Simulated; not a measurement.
AlGa₂Ni₂: course of a relaxation

Method: DFT PBEsol, scalar-relativistic, plane waves, PAW. (420 eV cutoff, 10×8×6 k-mesh, Gaussian smearing of 0.10 eV, no spin polarisation)

What was changed: 4 of 6 Al sites taken by Ga, cell and atoms relaxed.

Command:

```bash
dft run input.yaml --threads 2 --pin off --max-ram 5120MiB --backend cpu --events-out ev --progress --plain --runs-dir out
```

Input:

```yaml
crystal:
  lattice:
    - [-2.0036673749, 3.4704536948, 0.0]
    - [0.0, 0.0, 4.8516294148]
    - [6.0110021246, 3.4704536947, 0.0]
  atoms:
    - { symbol: Al, position: [1.0, 0.0, 0.0] }
    - { symbol: Al, position: [0.5, 0.0, 0.5] }
    - { symbol: Ga, position: [0.5, 0.6427042168, 0.1666666667] }
    - { symbol: Ga, position: [1.0, 0.6427042168, 0.6666666667] }
    - { symbol: Ga, position: [1.0, 0.3572957832, 0.3333333333] }
    - { symbol: Ga, position: [0.5, 0.3572957832, 0.8333333333] }
    - { symbol: Ni, position: [0.5, 0.1429212037, 0.1666666667] }
    - { symbol: Ni, position: [1.0, 0.1429212037, 0.6666666667] }
    - { symbol: Ni, position: [1.0, 0.8570787963, 0.3333333333] }
    - { symbol: Ni, position: [0.5, 0.8570787963, 0.8333333333] }
basis:
  ecutwfc: 420
kpoints:
  mp_grid: { grid: [10, 8, 6] }
hamiltonian:
  xc: pbesol
scf:
  occupations: { method: gaussian, width: 0.1 }
output:
  forces: true
  stress: true
  eigenvalues: true
relax:
  adjacent_minimum: "off"
  f_tol: 0.015
  max_steps: 60
  cell: { stress_tol: 0.15 }
```

F is the free energy. Steps run on the plane waves of an earlier cell, but the last one, and at times one on the way, on a freshly chosen basis, so a repeated geometry can differ a little in energy.

Steps:

```json
{"step": "1", "F − F(1) (eV)": "0.0000", "largest force component (eV/Å)": "0.062", "V (Å³/atom)": "13.495", "P (GPa)": "-0.69"}
{"step": "2", "F − F(1) (eV)": "-0.0030", "largest force component (eV/Å)": "0.041", "V (Å³/atom)": "13.457", "P (GPa)": "-0.26"}
{"step": "3", "F − F(1) (eV)": "-0.0039", "largest force component (eV/Å)": "0.004", "V (Å³/atom)": "13.436", "P (GPa)": "0.02"}
{"step": "4", "F − F(1) (eV)": "-0.0037", "largest force component (eV/Å)": "0.004", "V (Å³/atom)": "13.436", "P (GPa)": "0.02"}
```

Relaxed structure:

```
CELL_PARAMETERS angstrom
-2.00335 3.46991 0.00000
0.00037 0.00021 4.82785
6.01538 3.47298 0.00060
ATOMIC_POSITIONS crystal
Al 0.00000 0.00000 0.00000
Al 0.50000 0.00000 0.50000
Ga 0.50000 0.64258 0.16662
Ga 0.00000 0.64258 0.66662
Ga 0.00000 0.35742 0.33338
Ga 0.50000 0.35742 0.83338
Ni 0.50000 0.14181 0.16671
Ni 0.00000 0.14181 0.66671
Ni 0.00000 0.85819 0.33329
Ni 0.50000 0.85819 0.83329
```

Symmetry: P-3m1, No. 164, trigonal system. The conventional cell has a = 4.008 Å, b = 4.008 Å, c = 4.828 Å, α = 90.00°, β = 90.00°, γ = 120.00°. Around Al (site symmetry -3m) lie 6 Ni at 2.41 Å. Ga (site symmetry 3m) has 5 Ni at 2.41 to 2.54 Å and 3 Ga at 2.69 Å as nearest neighbours. Around Ni (site symmetry 3m) lie 5 Ga at 2.41 to 2.54 Å and 3 Al at 2.41 Å and 3 Ni at 2.69 Å.

The run converged. Time: 7.5 min on 2 threads of Arm Neoverse N1, on a shared host, peak memory 1.3 GiB.